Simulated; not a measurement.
Input for the program (plane-wave DFT, PAW):

```yaml
crystal:
  lattice:
    - [4.0977363715, 0.0, 0.0]
    - [0.0, 4.0977363715, 0.0]
    - [0.0, 0.0, 4.0977363715]
  atoms:
    - { symbol: Cd, position: [0.0, 0.0, 0.0] }
    - { symbol: Pd, position: [0.0, 0.5, 0.5] }
    - { symbol: Pd, position: [0.5, 0.0, 0.5] }
    - { symbol: Pd, position: [0.5, 0.5, 0.0] }
basis:
  ecutwfc: 420
kpoints:
  mp_grid: { grid: [10, 10, 10] }
hamiltonian:
  xc: pbesol
scf:
  occupations: { method: gaussian, width: 0.1 }
output:
  forces: true
  stress: true
  eigenvalues: true
  populations: true
```

Launched with
```bash
dft run input.yaml --threads 1 --pin off --max-ram 1331MiB --backend cpu --events-out ev --progress --plain --runs-dir out
```

All numbers below come from DFT PBEsol, scalar-relativistic, plane waves, PAW.

Abridged output (final results; tables in files aren't shown):

```
SCF 1 converged in 7 iterations: F = -28904.686680 eV  dr2 = 3.20e-8
SCF converged after 7 iterations
Free energy (F): -28904.686680 eV
Harris-Foulkes:  -28904.686680 eV  (|F-HF|=1.02e-8)
Internal energy: -28904.663411 eV  (E = F + TS)
E sigma→0 (E₀):  -28904.675045 eV
Entropy (-TS):   -0.023268 eV (-5.817 meV/atom)
Fermi energy:    16.490527 eV
--- Per-component energies (eV) ---
  E_band       = -899.052846
  E_kinetic    = 2041.639332
  E_local      = -8460.605352  (includes V_loc(G=0)·N_el)
  E_nonlocal   = 695.829483
  E_hartree    = 3602.001456
  E_xc         = -675.712960
  E_vxc        = -850.816843  (∫ρ·V_xc dr)
  E_paw        = -15068.907248  (= ΣΔE_a)
  E_vpaw       = -1529.093303  (= ΣTr[D̂ρ^β])
  E_aug_tail   = 0.000556  (compensation charges beyond the density's cutoff)
  E_ewald      = -11040.158210
  E_core_change = 1.249532  (= ΣΔE_core)
  E_smearing   = -0.023268  (= −TS)
--- Forces (eV/Å), atoms counted from 1 ---
  atom   1  Cd     0.00000000     0.00000000     0.00000000
  atom   2  Pd     0.00000000     0.00000000     0.00000000
  atom   3  Pd     0.00000000     0.00000000     0.00000000
  atom   4  Pd     0.00000000     0.00000000     0.00000000
--- Stress (GPa, compression-positive) ---
      -13.420511       0.000000       0.000000
        0.000000     -13.420511       0.000000
        0.000000       0.000000     -13.420511
  P = ⅓ Tr σ = -13.4205 GPa (-134.205 kbar)
--- Band table (eV; the first three rows and the last of 56) ---
  k-point 0: bands = ["-85.2941", "-67.0871", "-67.0602", "-67.0602", "-46.3763", "-46.3763", "-46.3763", "-32.9068", "-32.9068", "-32.9068", "-32.8224", "-32.8224", "-32.8224", "-32.7423", "-32.7423", "-32.7423", "8.3337", "8.3337", "8.4818", "8.4818", "8.4818", "9.3005", "12.0681", "13.1619", "13.1619", "13.1619", "13.5806", "13.5806", "15.2645", "15.2645", "15.2645", "15.9112", "15.9112", "16.3729", "16.6856", "16.6856", "16.6856", "18.6997", "18.6997", "18.6997", "23.6859", "24.6529", "24.6529", "27.3670", "27.3670"]
  k-point 1: bands = ["-85.2941", "-67.0865", "-67.0608", "-67.0602", "-46.3763", "-46.3763", "-46.3763", "-32.9046", "-32.9046", "-32.9032", "-32.8229", "-32.8229", "-32.8225", "-32.7463", "-32.7440", "-32.7440", "8.3471", "8.3597", "8.4866", "8.4939", "8.4939", "9.4048", "12.1268", "13.1654", "13.1935", "13.1935", "13.5352", "13.6309", "15.1660", "15.1660", "15.2446", "15.8381", "15.9053", "16.3146", "16.4631", "16.4631", "16.6857", "18.1501", "19.0714", "19.0714", "23.8341", "24.6639", "25.1750", "27.1916", "27.2833"]
  k-point 2: bands = ["-85.2940", "-67.0848", "-67.0624", "-67.0602", "-46.3763", "-46.3762", "-46.3762", "-32.8984", "-32.8984", "-32.8928", "-32.8248", "-32.8248", "-32.8229", "-32.7576", "-32.7484", "-32.7484", "8.3822", "8.4270", "8.4991", "8.5263", "8.5263", "9.7164", "12.2906", "13.1748", "13.2817", "13.2817", "13.3886", "13.7781", "14.9247", "14.9247", "15.1925", "15.6268", "15.8800", "16.0444", "16.0444", "16.1547", "16.6861", "17.0415", "19.9102", "19.9102", "23.7959", "24.7037", "26.5012", "26.6916", "26.6916"]
  k-point 55: bands = ["-85.2940", "-67.0691", "-67.0691", "-67.0691", "-46.3766", "-46.3766", "-46.3766", "-32.9395", "-32.9025", "-32.9025", "-32.9025", "-32.7671", "-32.7671", "-32.7671", "-32.7381", "-32.7381", "8.3747", "8.3747", "8.3747", "8.7525", "8.7525", "11.3245", "13.0249", "13.0249", "13.0249", "14.1248", "14.1248", "14.1248", "15.3196", "15.3196", "15.3196", "15.5201", "15.5201", "16.4212", "16.4212", "16.4212", "16.5026", "16.5026", "16.5026", "17.5575", "20.3941", "21.7612", "21.7612", "21.7612", "31.9022"]
--- Löwdin populations: 4 sites ---
  site symbol q [e]
     0     Cd     19.5496
     1     Pd     17.5258
     2     Pd     17.5258
     3     Pd     17.5258
  spilling = 0.025311 (of n_electrons = 74.000000)
```

The run converged.

Cost: the PBEsol single point behind this (4 atoms in its input) took 20 s of wall time on one thread (processor not recorded). The program was a development build.
